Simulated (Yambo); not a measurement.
Absorption of a free-standing WSe2 monolayer (symmetry P-6m2, slab cell 16.3 Å high) under biaxial strain of -3 % in the plane with and without the electron-hole interaction (Yambo, PBE bands; 18×18×1 mesh, 6 valence and 4 conduction bands, static screening with 60 bands and a 3 Ry block, scissor 0.86 eV, Tamm-Dancoff, stochastic integration of W near q = 0; field along x).

| E (eV) | Im α, BSE (Å) | Im α, independent quasiparticles (Å) |
|---|---|---|
| 1.50 | 0.37 | 0.15 |
| 1.60 | 0.43 | 0.16 |
| 1.70 | 0.52 | 0.18 |
| 1.80 | 0.63 | 0.20 |
| 1.90 | 0.79 | 0.22 |
| 2.00 | 1.04 | 0.25 |
| 2.10 | 1.45 | 0.28 |
| 2.20 | 2.21 | 0.32 |
| 2.30 | 3.88 | 0.38 |
| 2.40 | 8.53 | 0.45 |
| 2.50 | 18.2 | 0.55 |
| 2.60 | 14.5 | 0.69 |
| 2.70 | 11.5 | 0.93 |
| 2.80 | 10.8 | 1.34 |
| 2.90 | 10.3 | 2.24 |
| 3.00 | 10.4 | 4.26 |
| 3.10 | 10.9 | 7.46 |
| 3.20 | 7.65 | 10.2 |
| 3.30 | 6.98 | 10.8 |
| 3.40 | 7.31 | 10.5 |
| 3.50 | 7.92 | 11.5 |
| 3.60 | 9.66 | 11.8 |
| 3.70 | 11.1 | 9.31 |
| 3.80 | 9.30 | 7.64 |
| 3.90 | 9.76 | 7.11 |
| 4.00 | 13.1 | 5.86 |
| 4.10 | 15.5 | 5.05 |
| 4.20 | 11.1 | 5.82 |
| 4.30 | 11.9 | 7.26 |
| 4.40 | 10.9 | 7.60 |
| 4.50 | 8.08 | 7.51 |
| 4.60 | 6.62 | 8.95 |
| 4.70 | 6.20 | 10.4 |
| 4.80 | 7.49 | 11.0 |
| 4.90 | 6.42 | 11.9 |
| 5.00 | 4.66 | 12.0 |
| 5.10 | 4.67 | 10.3 |
| 5.20 | 5.42 | 9.24 |
| 5.30 | 5.71 | 9.70 |
| 5.40 | 5.03 | 9.87 |
| 5.50 | 4.37 | 6.83 |
| 5.60 | 4.07 | 5.85 |
| 5.70 | 3.80 | 5.96 |
| 5.80 | 3.42 | 6.04 |
| 5.90 | 2.87 | 6.75 |
| 6.00 | 2.83 | 6.11 |
| 6.10 | 2.94 | 6.62 |
| 6.20 | 3.34 | 6.88 |
| 6.30 | 3.99 | 5.85 |

The scissor comes from a G0W0 run whose convergence isn't established. Broadening 0.1 eV. The band window holds all transitions up to 6.3 eV. Fine structure above the onset can come from the mesh.

Without spin-orbit coupling, band edges of such heavy elements can be off by tenths of an eV.

Geometry strained from the cell relaxed with PBEsol, atoms relaxed again; primitive cell a = b = 3.173 Å, c = 16.300 Å, α = β = 90.00°, γ = 120.00°.

The potentials are those of PseudoDojo's stringent table.
